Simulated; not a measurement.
A starting guess for AlInAs2:

```
CELL_PARAMETERS angstrom
      4.15072     0.00000     0.00000
      0.00000     4.15072     0.00000
      0.00000     0.00000    17.61000
ATOMIC_POSITIONS crystal
  In 0.00000 0.00000 0.00000
  As 0.50000 0.00000 0.08887
  In 0.50000 0.50000 0.17774
  As 0.00000 0.50000 0.26661
  In 0.00000 0.00000 0.35548
  As 0.50000 0.00000 0.44435
  Al 0.50000 0.50000 0.52768
  As 0.00000 0.50000 0.60548
  Al 0.00000 0.00000 0.68328
  As 0.50000 0.00000 0.76107
  Al 0.50000 0.50000 0.83887
  As 0.00000 0.50000 0.91667
```

### Question
What pressure and largest force component does DFT-r²SCAN with PAW potentials find here?

### Answer
0.8 GPa and 0.96 eV/Å.

### Question
Cell and atoms are relaxed under the start's symmetry. What changes?

### Answer
The volume grows by 0.9 % and the energy changes by -10 meV/atom; space group P-4m2 (from Pmm2). Structure at the end of this first relaxation, on a coarse k-mesh:
```
CELL_PARAMETERS angstrom
      4.15934     0.00000     0.00000
      0.00000     4.15934     0.00000
      0.00000     0.00000    17.70244
ATOMIC_POSITIONS crystal
  In 0.00000 0.00000 0.00153
  As 0.50000 0.00000 0.09097
  In 0.50000 0.50000 0.18053
  As 0.00000 0.50000 0.27005
  In 0.00000 0.00000 0.35950
  As 0.50000 0.00000 0.44993
  Al 0.50000 0.50000 0.52591
  As 0.00000 0.50000 0.60322
  Al 0.00000 0.00000 0.68051
  As 0.50000 0.00000 0.75777
  Al 0.50000 0.50000 0.83510
  As 0.00000 0.50000 0.91107
```

The start of the workflow was typed in or built on a structure type; neither database checked (COD, Materials Project) lists it. Whether it is the stable phase at ambient conditions was not checked. The cell was relaxed with r²SCAN under the symmetry of its start; its stability against distortions is not shown here.

Potentials: the earlier of the program's two PAW sets. The files were generated under PBE; for other functionals the program regenerates the frozen cores, and for LDA and PBEsol the local potential too.
